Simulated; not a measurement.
The elements of this relaxed trial crystal are hidden behind letters.

```
lattice vectors (Å)
  -1.9504    3.2700    3.2448
   1.9504   -3.2700    3.2448
   1.9504    3.2700   -3.2448
fractional positions
X 0.3838 0.3838 0.0000
Z 0.8180 0.8180 0.0000
Z 0.7623 0.0141 0.7481
Z 0.2660 0.0141 0.2519
```

Theory: DFT PBE, scalar-relativistic, plane waves, PAW. The final run on the 4-atom cell used 420 eV, a Γ-centred 10×10×10 mesh, 0.01 eV smearing and no spin polarisation.

```
Space group                                 : Imm2 (No. 44)
Conventional cell                           : a = 3.901 Å, b = 6.540 Å, c = 6.490 Å
Volume per atom                             : 20.70 Å³
Density                                     : 2.42 g/cm³
Formation energy                            : −0.50 eV/atom
Gap on the 10×10×10 mesh of the 4-atom cell : 0.05 eV
```

Energies are uncorrected and count from the elements' standard states at the same level.

Question: X is an s-block element of period 3 and Z is a p-block element of period 3. Which elements are they?

Answer: X = Mg, Z = S, so the formula is MgS3. Density times volume gives a mean mass of 2.42 × 20.70/1.6605 = 30.2 u per atom, and this set has 30.1 u. Among the elements that the hints allow, noble gases aside, only these give it. Mg is surrounded by 7 S at 2.67–2.91 Å; around S on a site of symmetry mm2 lie 2 S at 2.08 Å and 1 Mg at 2.82 Å; around S on a site of symmetry m lie 1 S at 2.08 Å, 2 Mg at 2.67 Å and 1 Mg at 2.91 Å.

A later test with randomly moved atoms led to a structure 16 meV/atom lower, so this end is a saddle point or a shallow minimum. Another cell of the same search, in Pc, lies 42 meV/atom lower, so this cell isn't the stable form at this level. Small gaps are read on the mesh alone, and bands can cross between its points.

Timing: 3 of the runs behind this (PBE cell relaxation; inputs of 4 to 8 atoms) took 33 s to 4.3 min of wall time each, on 1 to 4 threads of Intel Xeon at 2.5 GHz (Skylake/Cascade Lake). Launch command of the longest: `dft run input.yaml --threads 1 --pin off --max-ram 2560MiB --backend cpu --events-out ev --progress --plain --runs-dir out`. The hosts were shared, so the times are rough. The program was a development build.
